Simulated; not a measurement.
A run. Input:

Input:
```yaml
crystal:
  lattice:
    - [0.0, 1.8900865204, 1.8900865204]
    - [1.8900865204, 0.0, 1.8900865204]
    - [1.8900865204, 1.8900865204, 0.0]
  atoms:
    - { symbol: Rh, position: [0.0, 0.0, 0.0] }
kpoints:
  mp_grid: { grid: [18, 18, 18] }
  band_path:
    path:
      - [[0.0, 0.0, 0.0], [0.5, 0.0, 0.5], [0.625, 0.25, 0.625]]  # Γ-X-U
      - [[0.375, 0.375, 0.75], [0.0, 0.0, 0.0], [0.5, 0.5, 0.5], [0.5, 0.25, 0.75], [0.5, 0.0, 0.5]]  # K-Γ-L-W-X
    npoints: 18
basis: { xc_grid: 2 }
hamiltonian:
  xc: pbesol
  pseudopotentials: { paw: { folder: ./paw }, kind: paw }
scf:
  n_extra_bands: 8
  convergence: { dr2_threshold: 0.0000000001 }
  occupations: { method: gaussian, width: 0.1 }
checkpoint: { write: metal.run }
output:
  forces: true
  stress: true
  eigenvalues: true
  cutoff_correction: 700 eV
  dos:
    e_range: [-15.0, 12.0]
    de: 0.05
    nscf_kmesh: { grid: [28, 28, 28] }
    projected: { site_lists: { cell: [Rh] } }
```

Output (shortened):

```
Pseudopotential: Rh, paw, valence charge 17
Functional definition: PBEsol
Crystal: 1 atoms, lattice volume = 13.504 Å³
Basis set: ecut = 420 eV, 259 PW (Γ), exchange–correlation on 36×36×36 points (8 copies of the dense FFT grid, shifted against one another)
Bands: 17, of which v1, the nominal top of the filled ones, is band 9 counted from 1 (8 counted from 0)
Symmetry: 48 space group operations
Space group: Fm-3m (ITA 225), of the structure as read, at distance tolerance 2.4e-5 Å
k-points: 195 of 5832
SCF iter   1: F=—  HF=-6339.386616 eV  |F-HF|=—  |Δ(HF+E_count)|=         —  Δρ=1.22e-1  dr2=1.86e0  ethr=3.10e-3  ⟨swp⟩=5.1  Hψ=16492  notcnv=0  defer=37
preconditioner: auto → none
SCF iter   2: F=—  HF=-6338.847807 eV  |F-HF|=—  |Δ(HF+E_count)|=   5.39e-1  Δρ=4.62e-2  dr2=1.62e-1  ethr=3.10e-3  ⟨swp⟩=2.4  Hψ=7405  notcnv=0  defer=612
SCF iter   3: F=—  HF=-6338.795513 eV  |F-HF|=—  |Δ(HF+E_count)|=   5.23e-2  Δρ=1.52e-2  dr2=9.09e-3  ethr=9.54e-4  ⟨swp⟩=2.7  Hψ=5542  notcnv=0  defer=612
SCF iter   4: F=—  HF=-6338.793699 eV  |F-HF|=—  |Δ(HF+E_count)|=   1.81e-3  Δρ=9.12e-4  dr2=6.08e-5  ethr=5.34e-5  ⟨swp⟩=1.1  Hψ=2874  notcnv=0  defer=612
SCF iter   5: F=—  HF=-6338.793705 eV  |F-HF|=—  |Δ(HF+E_count)|=   6.13e-6  Δρ=9.68e-5  dr2=4.03e-7  ethr=3.57e-7  ⟨swp⟩=2.1  Hψ=4331  notcnv=0  defer=612
SCF iter   6: F=—  HF=-6338.793705 eV  |F-HF|=—  |Δ(HF+E_count)|=   1.97e-7  Δρ=9.03e-6  dr2=3.61e-9  ethr=2.37e-9  ⟨swp⟩=2.0  Hψ=4609  notcnv=0  defer=612
SCF iter   7: F=—  HF=-6338.793705 eV  |F-HF|=—  |Δ(HF+E_count)|=  8.47e-10  Δρ=1.76e-6  dr2=1.42e-10  ethr=1.00e-12  ⟨swp⟩=8.9  Hψ=15403  notcnv=0
SCF iter   8: F=-6338.793705 eV  HF=-6338.793705 eV  |F-HF|=1.82e-12  |Δ(HF+E_count)|=  4.27e-11  Δρ=6.83e-8  dr2=2.41e-13  ethr=1.00e-12  ⟨swp⟩=3.1  Hψ=7475  notcnv=0
SCF 1 converged in 8 iterations: F = -6338.793705 eV  dr2 = 2.41e-13
NSCF: frozen V_eff on 110 k-points
NSCF: frozen V_eff on 624 k-points
SCF converged after 8 iterations
Free energy (F): -6338.793705 eV
Harris-Foulkes:  -6338.793705 eV  (|F-HF|=1.82e-12)
Internal energy: -6338.787110 eV  (E = F + TS)
E sigma→0 (E₀):  -6338.790408 eV
Entropy (-TS):   -0.006595 eV (-6.595 meV/atom)
Estimated correction to a cutoff of 700 eV: -0.001888 eV
Fermi energy:    22.792709 eV
--- Per-component energies (eV) ---
  E_band       = -79.591810
  E_kinetic    = 537.855326
  E_local      = -1449.539351  (includes V_loc(G=0)·N_el)
  E_nonlocal   = 300.038293
  E_hartree    = 537.445894
  E_xc         = -200.979256
  E_vxc        = -253.129746  (∫ρ·V_xc dr)
  E_paw        = -3540.204519  (= ΣΔE_a)
  E_vpaw       = -289.708146  (= ΣTr[D̂ρ^β])
  E_aug_tail   = 0.000047  (compensation charges beyond the density's cutoff)
  E_ewald      = -2523.679743
  E_core_change = 0.276201  (= ΣΔE_core)
  E_smearing   = -0.006595  (= −TS)
  E_closure    = 0.000000  (closes the sum)
  Σ components = -6338.793705   (vs F -6338.793705, Δ=0.00e0)
  [band-id]    e_kinetic+e_local+e_nonlocal+2·e_hartree+e_vxc+e_vpaw+e_augmentation_tail = -79.591791   (vs E_band -79.591810, Δ=1.92e-5)
--- Forces (eV/Å), atoms counted from 1 ---
  atom   1  Rh     0.00000000     0.00000000     0.00000000
  max |Σ_I F_I| component: 0.0 eV/Å
--- Stress (GPa, compression-positive) ---
        0.000102       0.000000       0.000000
        0.000000       0.000102       0.000000
        0.000000       0.000000       0.000102
  P = ⅓ Tr σ = 0.0001 GPa (0.001 kbar)
--- Band table (eV; the first three rows and the last of 195) ---
  k-point 0: bands = ["-56.0982", "-23.5548", "-23.5548", "-23.5548", "14.6057", "19.5935", "19.5935", "19.5935", "21.7674", "21.7674", "38.5059", "43.9138", "43.9138", "43.9138", "49.8835", "55.1552", "55.1552"]
  k-point 1: bands = ["-56.0945", "-23.5793", "-23.5581", "-23.5581", "14.7321", "19.5361", "19.6442", "19.6442", "21.7386", "21.7386", "38.6910", "43.2587", "44.0984", "44.0984", "50.6135", "54.3558", "54.7397"]
  k-point 2: bands = ["-56.0840", "-23.6494", "-23.5676", "-23.5676", "15.0948", "19.3923", "19.7766", "19.7766", "21.6765", "21.6765", "39.1896", "41.8715", "44.6375", "44.6375", "51.2785", "53.5556", "53.5556"]
  k-point 194: bands = ["-55.9349", "-24.1104", "-24.0319", "-23.8509", "17.5357", "18.3955", "19.3427", "21.6106", "23.8104", "31.7061", "33.1940", "34.1418", "35.5816", "47.7164", "48.9271", "52.2855", "57.7054"]
```

Cost: around 7 core-seconds (rough) on shared cores.

The cell was relaxed with PBEsol under the symmetry of its start. The run is not spin-polarised. Spin–orbit coupling is left out wherever it is not named.

Potentials: the earlier of the program's two PAW sets. The files were generated under PBE; for other functionals the program regenerates the frozen cores, and for LDA and PBEsol the local potential too.

The program is a plane-wave DFT code.
